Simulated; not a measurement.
LiTaS$_{2}$:
```
CELL_PARAMETERS angstrom
      3.31249     0.00000     0.00000
     -1.65625     2.86870     0.00000
      0.00000     0.00000    12.63901
ATOMIC_POSITIONS crystal
  S  0.33333 0.66667 0.62504
  Ta 0.00000 0.00000 0.75000
  S  0.33333 0.66667 0.87496
  Li 0.00000 0.00000 0.00000
  S  0.66667 0.33333 0.12504
  Ta 0.00000 0.00000 0.25000
  S  0.66667 0.33333 0.37496
  Li 0.00000 0.00000 0.50000
```

Relaxed with PBE+D3(BJ). Special points in fractions of this cell's reciprocal vectors: Γ (0.000, 0.000, 0.000); M (0.500, 0.000, 0.000); K (0.333, 0.333, 0.000); A (0.000, 0.000, 0.500); L (0.500, 0.000, 0.500); H (0.333, 0.333, 0.500).

Q: List the band energies nearest the valence-band maximum at these points for plane-wave PAW PBE+D3(BJ).

A: In eV from the valence-band maximum; about four levels below and three above (degenerate sets whole), none deeper than 8.9 eV; points with the same levels are listed once.

```tsv
k	below	above
Γ	-2.75 -2.75 -1.11 0.00	1.72 1.72 1.73 1.73
M	-3.17 -2.82 -1.96 -1.52	2.37 2.43 2.63
K	-4.10 -4.10 -0.45 -0.45	1.43 1.46 1.94 1.94
A	-2.76 -2.76 -2.76 -2.76 -0.39 -0.39	1.69 1.69 1.69 1.69
L	-3.00 -3.00 -1.66 -1.66	2.27 2.27 2.77 2.77
H	-4.00 -4.00 -0.41 -0.41	1.44 1.44 1.59 1.59
```

Space group P6_3/mmc. A made-up cell: these elements were put on the sites of a structure type; the Crystallography Open Database copy checked does not list it. Its standing as an ambient phase is unchecked. The cell was relaxed with PBE+D3(BJ) under the symmetry of its start; of distortions, only those at the zone centre were tested. The run is not spin-polarised. Scalar-relativistic: spin–orbit coupling is off unless named, which matters more the heavier the elements.

Potentials: the later of the program's two PAW sets.
